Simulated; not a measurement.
SiRu:
```cif
data_Ru4Si4
_chemical_formula_sum 'Si4 Ru4'
_space_group_name_H-M_alt 'P 1'
_space_group_IT_number 1
_cell_length_a 4.68995
_cell_length_b 4.68995
_cell_length_c 4.68995
_cell_angle_alpha 90.000
_cell_angle_beta 90.000
_cell_angle_gamma 90.000
loop_
_space_group_symop_operation_xyz
  'x, y, z'
loop_
_atom_site_label
_atom_site_type_symbol
_atom_site_fract_x
_atom_site_fract_y
_atom_site_fract_z
_atom_site_occupancy
Si1 Si 0.16172 0.33828 0.66172 1
Si2 Si 0.33828 0.66172 0.16172 1
Si3 Si 0.66172 0.16172 0.33828 1
Si4 Si 0.83828 0.83828 0.83828 1
Ru1 Ru 0.86890 0.63110 0.36890 1
Ru2 Ru 0.63110 0.36890 0.86890 1
Ru3 Ru 0.36890 0.86890 0.63110 1
Ru4 Ru 0.13110 0.13110 0.13110 1
```

Relaxed with DFT-PBEsol with PAW potentials. Indices refer to the conventional cell of P2_13, a = 4.690 Å, b = 4.690 Å, c = 4.690 Å, α = 90.00°, β = 90.00°, γ = 90.00°.

Question: Simulate the powder diffraction pattern (Fe Kα, λ = 1.93735 Å; lines above 1 %) up to 2θ = 90°.

Answer: Simulated powder pattern, Fe Kα, λ = 1.93735 Å (kinematic, ideal powder, no thermal factors, no anomalous dispersion; the 30 strongest lines at most, above 1 %, up to 2θ = 90°):

| 2θ (°) | d (Å) | I/Imax (%) | hkl |
|---|---|---|---|
| 33.97 | 3.316 | 45 | (110) |
| 41.92 | 2.708 | 22 | (111) |
| 48.80 | 2.345 | 2.4 | (200) |
| 55.01 | 2.097 | 100 | (210)+(201) |
| 60.79 | 1.915 | 46 | (211) |
| 76.58 | 1.563 | 1.5 | (221) |
| 81.56 | 1.483 | 7.9 | (310)+(301) |
| 86.48 | 1.414 | 14 | (311) |

The cell was relaxed with PBEsol under the symmetry of its start. The run is not spin-polarised.

Potentials: the earlier of the program's two PAW sets. The files were generated under PBE; for other functionals the program regenerates the frozen cores, and for LDA and PBEsol the local potential too.
